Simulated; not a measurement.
# How far is this InCu4 from the hull?

Level of theory: DFT PBE, scalar-relativistic, plane waves, PAW. All cells share a 420 eV cutoff and Γ-centred k meshes spaced about 0.3 Å⁻¹ or finer (0.25 for metals, 2π included). No spin polarisation.

Energies over the elements count from the elements' standard structures at the same level, with no fitted energy shifts.

Temperature and zero-point effects are left out. The k mesh leaves some 4 meV/atom of noise in the energy of each metallic cell.

The competitors are the elements and 7 reference phases of this chemical system (from databases or known types: In2Cu, In3Cu, In3Cu7, In7Cu10, InCu, InCu2, InCu3), relaxed at the same level; some compounds that the part of the Crystallography Open Database at hand lists (In4Cu9) aren't among them, so the margin is a lower bound.

The candidate was reached from: a cell proposed by chemical analogy.

```
CELL_PARAMETERS angstrom
4.77500 0.00000 0.00000
0.00000 4.34729 0.00000
-2.21896 0.00000 6.70219
ATOMIC_POSITIONS crystal
In 0.94937 0.75000 0.19494
In 0.05063 0.25000 0.80506
Cu 0.69297 0.75000 0.78249
Cu 0.64293 0.25000 0.99704
Cu 0.45176 0.25000 0.59264
Cu 0.54824 0.75000 0.40736
Cu 0.86325 0.25000 0.40246
Cu 0.30703 0.25000 0.21751
Cu 0.35707 0.75000 0.00297
Cu 0.13675 0.75000 0.59754
```

The lowest competing mixture at this composition:

```tsv
phase	space group	source	share of atoms	ΔE_f (eV/atom)
Cu	-	element	0.3333	-0.0001
In3Cu7	P-1 (No. 2)	Materials Project	0.6667	-0.010
```

The lowest database cell of Cu (-0.0001) lies slightly below the reference, hence the non-zero entry.

Problem. What are the hull's energy here, the candidate's formation energy and its margin?

Solution. The hull lies at -0.007 eV/atom, the weighted sum of the last column. The candidate has 0.022 eV/atom, which is at least 29 meV/atom above it (28 meV/atom from unrounded values). The candidate matches no cell in the subsets of the Crystallography Open Database and the Materials Project at hand. Phonons aren't part of this comparison.
